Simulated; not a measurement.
A starting guess for Sc:

```
CELL_PARAMETERS angstrom
      3.31426     0.00000     0.00000
     -1.65713     2.87023     0.00000
      0.00000     0.00000    10.51227
ATOMIC_POSITIONS crystal
  Sc 0.00000 0.00000 0.00000
  Sc 0.00000 0.00000 0.50000
  Sc 0.33333 0.66667 0.25000
  Sc 0.66667 0.33333 0.75000
```

Problem. What pressure does the unnamed program at the PBE level (PAW) find here?

Solution. -0.8 GPa.

Problem. Cell and atoms are relaxed under the start's symmetry. What changes?

Solution. The volume shrinks by 1.5 % and the energy changes by -1 meV/atom; space group P6_3/mmc. Structure at the end of this first relaxation, on a coarse k-mesh:
```
CELL_PARAMETERS angstrom
      3.29247     0.00000     0.00000
     -1.64623     2.85136     0.00000
      0.00000     0.00000    10.49141
ATOMIC_POSITIONS crystal
  Sc 0.00000 0.00000 0.00000
  Sc 0.00000 0.00000 0.50000
  Sc 0.33333 0.66667 0.25000
  Sc 0.66667 0.33333 0.75000
```

The start of the workflow was typed in or built on a structure type. Its sites differ from those of the usual phase in this space group: another stacking or structure type. The cell was relaxed with PBE under the symmetry of its start; its stability against distortions is not shown here. The run is not spin-polarised.

Potentials: the later of the program's two PAW sets.
